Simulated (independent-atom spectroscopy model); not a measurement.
**X-ray reflectivity of PbS / GaAs**

Calculated: specular X-ray reflectivity by Parratt recursion with Névot-Croce roughness and Henke factors; no beam divergence or background; θ is the grazing angle of incidence, not 2θ. Photon energy 6930.3 eV; layers from the top.

| layer | density (g/cm³) | thickness (nm) | roughness of its top (nm) |
| --- | --- | --- | --- |
| PbS | 6.58 | 4.13 | 0.65 |
| GaAs | 5.32 | substrate | 0.75 |

```
θ (°)  log₁₀ R
  0.1    -0.03
 0.15    -0.04
  0.2    -0.06
 0.25    -0.08
  0.3    -0.12
 0.35    -0.23
  0.4    -0.85
 0.45    -1.18
  0.5    -1.42
 0.55    -1.62
  0.6    -1.79
 0.65    -1.95
  0.7    -2.10
 0.75    -2.25
  0.8    -2.39
 0.85    -2.53
  0.9    -2.68
 0.95    -2.83
    1    -2.97
 1.05    -3.12
  1.1    -3.27
 1.15    -3.41
  1.2    -3.55
 1.25    -3.69
  1.3    -3.82
 1.35    -3.94
  1.4    -4.04
 1.45    -4.14
  1.5    -4.23
 1.55    -4.31
  1.6    -4.38
 1.65    -4.45
  1.7    -4.53
 1.75    -4.60
  1.8    -4.68
 1.85    -4.76
  1.9    -4.85
 1.95    -4.94
    2    -5.04
 2.05    -5.14
```

The reflectivity stays below one half from 0.4° on. Away from its ends the grid shows no minima deeper than 0.02 in log₁₀ R, and log₁₀ R is -5.1 at 2.05°.
